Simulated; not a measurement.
Crystals of one structure type (Cu3Au type) and one family of elements, relaxed and computed with an electronic-structure code at the LDA level (PAW).

```tsv
crystal	V (Å³/atom)	K_Hill (GPa)
ScAl3	16.38	96.6
YAl3	18.30	85.9
Sc3Al	20.07	?
La3Ga	27.24	50.0
La3In	29.46	48.4
```

Q: Fit a straight line to ln K against ln V and predict the withheld value.

A: Least squares on the 4 shown rows: ln K = -1.24 × ln V + (8.045), with a scatter of 2.4 %. For Sc3Al this gives 75.6. The run itself gave 72.3, a miss of 4.6 % of that.

Standing as an ambient phase not checked: YAl3, Cu3Au type; Sc3Al, Cu3Au type; La3Ga, Cu3Au type; La3In, Cu3Au type. All cells were relaxed under the symmetry of their starts (and spin orders); stability against distortions was not tested throughout. Rows with no word on spin ran without spin polarisation. Spin–orbit coupling is left out wherever it is not named.

Potentials: the later of the program's two PAW sets.
